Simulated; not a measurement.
TePb$_{2}$S:
```xyz
4
Lattice="2.1611 1.2477 7.0378 -2.1611 1.2477 7.0378 0.0000 -2.4954 7.0378" Properties=species:S:1:pos:R:3 pbc="T T T"
Te     0.0000     0.0000    10.5567
Pb     0.0000     0.0000    15.6478
Pb     0.0000     0.0000     5.4656
S      0.0000     0.0000     0.0000
```

Relaxed with LDA. Special points in fractions of this cell's reciprocal vectors: Γ (0.000, 0.000, 0.000); T (0.500, 0.500, 0.500); H2 (0.812, 0.188, 0.500); H0 (0.500, -0.188, 0.188); L (0.500, 0.000, 0.000); S0 (0.344, -0.344, 0.000); S2 (0.656, 0.000, 0.344); F (0.500, 0.000, 0.500).

### Question
List the band energies nearest the valence-band maximum at these points for the unnamed program at the LDA level (PAW).

### Answer
In eV from the valence-band maximum; about four levels below and three above (degenerate sets whole), none deeper than 8.9 eV; points with the same levels are listed once.

```tsv
k	below	above
Γ	-1.87 -0.88 -0.88 0.00	0.44 1.37 1.37
T	-1.22 -1.03 -1.03 -0.96	2.15 2.45 2.45
H2	-3.15 -2.70 -1.54 -1.53	2.15 2.42 3.07
L	-3.15 -2.30 -2.18 -2.09	3.00 3.02 3.42
S0	-3.55 -2.46 -2.05 -0.79	1.50 2.68 3.10
F	-3.31 -1.41 -1.25 -0.02	0.31 1.46 1.48
```

Space group R-3m. The first step of the workflow began from a Materials Project structure, measured or hypothetical; the Crystallography Open Database copy checked does not list it. Its standing as an ambient phase is unchecked. Symmetry was held in the LDA relaxation; of distortions, only those at the zone centre were tested. Scalar-relativistic: spin–orbit coupling is off unless named, which matters more the heavier the elements.

Potentials: the later of the program's two PAW sets.
